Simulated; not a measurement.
A plane-wave DFT run (scalar-relativistic PAW potentials unless the input names others): input and command.

```yaml
crystal:
  lattice:
    - [5.3342972255, 0.0, 0.0]
    - [0.0, 5.3342972255, 0.0]
    - [0.0, 0.0, 5.3342972255]
  atoms:
    - { symbol: Ca, position: [0.5, 0.5, 0.0], spin: 2.0 }
    - { symbol: Ca, position: [0.5, 0.0, 0.5] }
    - { symbol: Ca, position: [0.0, 0.5, 0.5] }
    - { symbol: Mg, position: [0.0, 0.0, 0.0] }
basis:
  ecutwfc: 420
kpoints:
  mp_grid: { grid: [8, 8, 8] }
hamiltonian:
  xc: pbe
scf:
  occupations: { method: gaussian, width: 0.1 }
  max_iter: 80
output:
  forces: true
  eigenvalues: true
  stress: true
```

```bash
dft run input.yaml --threads 1 --pin off --max-ram 1331MiB --backend cpu --events-out ev --progress --plain --runs-dir out
```

What is wrong with this input?

The program refuses it, because of a moment without spin polarisation (crystal.atoms[0].spin: not typed → 2.0). Without that key it is accepted.

Abridged log:
```
Error: inconsistent input (magnetization.spin_polarized): false but per-atom `spin:`, `per_species`, `initial_magnetization`, `magnetic_field`, or `spin_locking` is set
```